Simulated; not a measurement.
hypothetical B (bcc, W type)

```xyz
1
Lattice="-1.1533 1.1533 1.1533 1.1533 -1.1533 1.1533 1.1533 1.1533 -1.1533" Properties=species:S:1:pos:R:3 pbc="T T T"
B      0.0000     0.0000     0.0000
```

Computed with PBE (plane waves to 420 eV, PAW, scalar-relativistic). Harmonic phonons by density-functional perturbation theory on a 28×28×28 k mesh, in cm⁻¹ and rounded to 5; i marks imaginary ones, q is in fractions of the reciprocal vectors of the cell shown, and the three acoustic modes at Γ are left out. B was placed on the bcc prototype; in this space group it isn't among the measured cells at hand, so it is a hypothetical phase, unless it forms under other conditions; the measured ambient cells at hand have space group No. 166. B was relaxed with its symmetry unable to fall.

Task: Does any mode at N = (0.5, 0.0, 0.0), H = (0.5, 0.5, 0.5) come out imaginary?

Result: Unstable at this level: the lowest mode is 470i cm⁻¹ at N = (0.5, 0.0, 0.0).

Task: Predict the phonon wavenumbers at N = (0.5, 0.0, 0.0), H = (0.5, 0.5, 0.5).

Result: 
| q | wavenumbers (cm⁻¹) |
|---|---|
| N = (0.5, 0.0, 0.0) | 470i, 410i, 135 |
| H = (0.5, 0.5, 0.5) | 445i (×3) |
